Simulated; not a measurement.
Data:

Ta₂SiB₂:
```xyz
5
Lattice="3.1343 0.0000 0.0000 -1.5672 2.7144 0.0000 0.0000 0.0000 6.9154" Properties=species:S:1:pos:R:3 pbc="T T T"
Ta     0.0000     1.8096     5.0273
Ta     0.0000     1.8096     1.8881
Si     0.0000     0.0000     0.0000
B      0.0000     0.0000     3.4577
B      1.5672     0.9048     3.4577
```

This is the PBEsol-relaxed structure.

Q: All from the unnamed program at the PBEsol level (PAW), unless another level is named. Estimate the electronic character.

A: metallic (no gap).

Q: And the density of states at the Fermi level?

A: 0.32 states/eV per atom (mean over ±0.08 eV).

Q: And the formation energy from the elements (no fitted shifts)?

A: -669 meV/atom.

Q: Next, the gap with spin–orbit coupling?

A: none (metallic).

Space group P-6m2. The start of the workflow was typed in or built on a structure type; neither database checked (COD, Materials Project) lists it. Whether it is the stable phase at ambient conditions was not checked. The cell was relaxed with PBEsol under the symmetry of its start; whether a distortion lowers the energy is not shown. The run is not spin-polarised. The references are the lowest solids computed at this level, not always the standard phases. Spin–orbit coupling is left out wherever it is not named.

Potentials: the earlier of the program's two PAW sets. The files were generated under PBE; for other functionals the program regenerates the frozen cores, and for LDA and PBEsol the local potential too.
